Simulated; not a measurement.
SiO$_{2}$:
```cif
data_O24Si12
_chemical_formula_sum 'Si12 O24'
_space_group_name_H-M_alt 'P43212'
_space_group_IT_number 96
_space_group_name_Hall 'P 4nw 2abw'
_cell_length_a 7.52851
_cell_length_b 7.52851
_cell_length_c 8.63842
_cell_angle_alpha 90.000
_cell_angle_beta 90.000
_cell_angle_gamma 90.000
loop_
_atom_site_label
_atom_site_type_symbol
_atom_site_symmetry_multiplicity
_atom_site_Wyckoff_symbol
_atom_site_fract_x
_atom_site_fract_y
_atom_site_fract_z
_atom_site_occupancy
Si1 Si 4 a 0.41491 0.41491 0.00000 1
Si2 Si 8 b 0.32495 0.11930 0.24930 1
O1 O 8 b 0.44209 0.12493 0.40453 1
O2 O 8 b 0.11894 0.11650 0.29798 1
O3 O 8 b 0.36406 0.29400 0.14699 1
```

Relaxed at zero pressure with r²SCAN (plane waves, PAW).

The volume is lowered by 9 % and shape and atoms relax at that volume. What pressure results, and how do the axes share the change?

4.1 GPa; a -0.8 %, b -0.8 %, c -7.5 %; the energy rises by 12 meV/atom.

The gap sampled on the k-mesh is 6.36 eV before. And after?

6.47 eV.

Give the new structure.


Space group P4₃2₁2 (No. 96); a = b = 7.4656 Å, c = 7.9940 Å, α = β = γ = 90.00°

```tsv
atom	site	symmetry	x	y	z
Si	4a	..2	0.4047	0.4047	0.0000
Si	8b	1	0.3143	0.1129	0.2790
O	8b	1	0.4212	0.1347	0.4513
O	8b	1	0.1046	0.1213	0.3174
O	8b	1	0.3688	0.2705	0.1524
```

The phase is kept; no other phase was compared at this pressure.

Space group P4_32_12. The first step of the workflow began from a Materials Project structure, measured or hypothetical; the Crystallography Open Database files this formula in space group No. 96, but the cells were not matched. It is not the phase usual at ambient conditions (α-quartz, space group No. 152 or its mirror image No. 154). The r²SCAN relaxation kept the symmetry of its start; whether a distortion lowers the energy is not shown.

Potentials: the earlier of the program's two PAW sets. The files were generated under PBE; for other functionals the program regenerates the frozen cores, and for LDA and PBEsol the local potential too.
